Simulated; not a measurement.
MoSe₂ (P6_3/mmc) was relaxed and computed twice (plane waves, PAW), once with LDA and once with PBE.

```tsv
	run 1	run 2
cell	a = b = 3.2484 Å, c = 12.7418 Å, α = β = 90.00°, γ = 120.00°	a = 3.3205 Å, b = 3.3205 Å, c = 15.1507 Å, α = 90.00°, β = 90.00°, γ = 120.00°
gap (eV)	0.72	1.42
ΔH_f (eV/atom)	-0.73	-0.68
electron conductivity mass (mₑ)	0.50	0.77
```

Q: Which run used which functional?

A: Run 1 is LDA, run 2 is PBE.

Relaxed far from the usual cell of the phase: MoSe2, P6_3/mmc (Mo on 2c, Se on 4f) with PBE. Weakly bound layers, chains or molecules computed without a dispersion correction, so cells and soft constants are ill determined: MoSe2, P6_3/mmc (Mo on 2c, Se on 4f) with LDA; MoSe2, P6_3/mmc (Mo on 2c, Se on 4f) with PBE. All cells were relaxed under the symmetry of their starts (and spin orders); stability against distortions was not tested throughout. Rows with no word on spin ran without spin polarisation. Spin–orbit coupling is left out wherever it is not named.

Potentials: the later of the program's two PAW sets.

The program is a plane-wave DFT code.

Formation energies count from the lowest solids of the elements computed at the same level, not from gases.
